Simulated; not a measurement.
HfTiO₄:
```cif
data_Hf4O16Ti4
_chemical_formula_sum 'Hf4 Ti4 O16'
_space_group_name_H-M_alt 'Pbcn'
_space_group_IT_number 60
_space_group_name_Hall '-P 2n 2ab'
_cell_length_a 4.71176
_cell_length_b 11.86695
_cell_length_c 4.97210
_cell_angle_alpha 90.000
_cell_angle_beta 90.000
_cell_angle_gamma 90.000
loop_
_atom_site_label
_atom_site_type_symbol
_atom_site_symmetry_multiplicity
_atom_site_Wyckoff_symbol
_atom_site_fract_x
_atom_site_fract_y
_atom_site_fract_z
_atom_site_occupancy
Hf1 Hf 4 c 0.00000 0.16825 0.25000 1
Ti1 Ti 4 c 0.00000 0.42863 0.25000 1
O1 O 8 d 0.26863 0.05377 0.07350 1
O2 O 8 d 0.22021 0.31227 0.08364 1
```

Relaxed at zero pressure with DFT-PBE with PAW potentials.

Question: The volume is raised by 6 % and shape and atoms relax at that volume. What pressure results, and how do the axes share the change?

Answer: -10.3 GPa; a 2.4 %, b 1.7 %, c 1.8 %; the energy rises by 24 meV/atom.

Question: The gap sampled on the k-mesh is 3.05 eV before. And after?

Answer: 2.94 eV.

Question: Give the new structure.

Answer: 
Space group Pbcn (No. 60); a = 4.826 Å, b = 12.067 Å, c = 5.060 Å, α = β = γ = 90.00°

| atom | site | symmetry | x | y | z |
|---|---|---|---|---|---|
| Hf | 4c | .2. | 0.0000 | 0.1673 | 0.2500 |
| Ti | 4c | .2. | 0.0000 | 0.4271 | 0.2500 |
| O | 8d | 1 | 0.2707 | 0.0560 | 0.0737 |
| O | 8d | 1 | 0.2153 | 0.3131 | 0.0822 |

The phase is kept; no other phase was compared at this pressure.

The start of the workflow was typed in or built on a structure type; neither database checked (COD, Materials Project) lists it. Its standing as an ambient phase is unchecked. Symmetry was held in the PBE relaxation; whether a distortion lowers the energy is not shown. The workflow began spin-polarised and lost its moments. Scalar-relativistic: spin–orbit coupling is off unless named, which matters more the heavier the elements.

Potentials: the later of the program's two PAW sets.
